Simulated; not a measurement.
HfSiO$_{4}$:
```cif
data_Hf4O16Si4
_chemical_formula_sum 'Hf4 Si4 O16'
_space_group_name_H-M_alt 'I41/amd :1'
_space_group_IT_number 141
_space_group_name_Hall 'I 4bw 2bw -1bw'
_cell_length_a 6.64653
_cell_length_b 6.64653
_cell_length_c 6.01472
_cell_angle_alpha 90.000
_cell_angle_beta 90.000
_cell_angle_gamma 90.000
loop_
_atom_site_label
_atom_site_type_symbol
_atom_site_symmetry_multiplicity
_atom_site_Wyckoff_symbol
_atom_site_fract_x
_atom_site_fract_y
_atom_site_fract_z
_atom_site_occupancy
Hf1 Hf 4 a 0.00000 0.00000 0.00000 1
Si1 Si 4 b 0.00000 0.00000 0.50000 1
O1 O 16 h 0.31582 0.00000 0.06891 1
```
(The calculation used a cell of 12 atoms; values per cell refer to that cell.)

Relaxed at zero pressure with PBE (plane waves, PAW).

Task: The volume is lowered by 6 % and shape and atoms relax at that volume. What pressure results, and how do the axes share the change?

Result: 15.1 GPa; a -2.3 %, b -2.3 %, c -1.5 %; the energy rises by 30 meV/atom.

Task: The gap sampled on the k-mesh is 5.33 eV before. And after?

Result: 5.65 eV.

Task: Give the new structure.

Result: 
Space group I4₁/amd, origin choice 1 (No. 141); a = 6.4926 Å, b = 6.4926 Å, c = 5.9251 Å, α = 90.00°, β = 90.00°, γ = 90.00°

```
atom  site  symmetry       x       y       z
----  ----  --------  ------  ------  ------
Hf      4a      -4m2  0.0000  0.0000  0.0000
Si      4b      -4m2  0.0000  0.0000  0.5000
O      16h       .m.  0.3138  0.0000  0.0696
```

The phase is kept; no other phase was compared at this pressure.

Space group I4_1/amd. The PBE relaxation kept the symmetry of its start. The run is not spin-polarised. Scalar-relativistic: spin–orbit coupling is off unless named, which matters more the heavier the elements.

Potentials: the earlier of the program's two PAW sets.
